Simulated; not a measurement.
ZnS (NiAs type, P6_3/mmc) at seven volumes, plane-wave PAW PBEsol, shape and atoms relaxed at each. One row is withheld.

| V (Å³/atom) | P (GPa) | gap on the k-mesh (eV) |
|---|---|---|
| 14.564 | 11.50 | 0.16 |
| 15.045 | 7.02 | 0.21 |
| 15.525 | 3.22 | 0.25 |
| 16.005 | 0.01 | 0.28 |
| 16.485 | ? | ? |
| 16.965 | -5.03 | 0.33 |
| 17.445 | -6.99 | 0.34 |

Task: Fit the shown pressures and predict the withheld one.

Result: P = (3/2)B₀(x^(7/2) − x^(5/2))[1 + (3/4)(B′ − 4)(x − 1)] with x = (V₀/V)^(2/3). Least squares on the six rows gives V₀ = 16.007 Å³/atom, B₀ = 98.5 GPa, B′ = 4.48. At V = 16.485, x = 0.9806 and P = -2.71 GPa. The run itself gave -2.72 GPa.

Task: Do the same for the gap.

Result: A parabola in y = ln(V/V₀) gives E_g = 0.28 + (1.0)y + (-3)y² eV; at y = 0.0294 that is 0.31 eV. The run gave 0.31 eV.

The start of the workflow was typed in or built on a structure type; neither database checked (COD, Materials Project) lists it. It is not the phase usual at ambient conditions (space group No. 186, 216). Symmetry was held in the PBEsol relaxation; phonons on a q-mesh show weakly imaginary modes.

Potentials: the later of the program's two PAW sets.
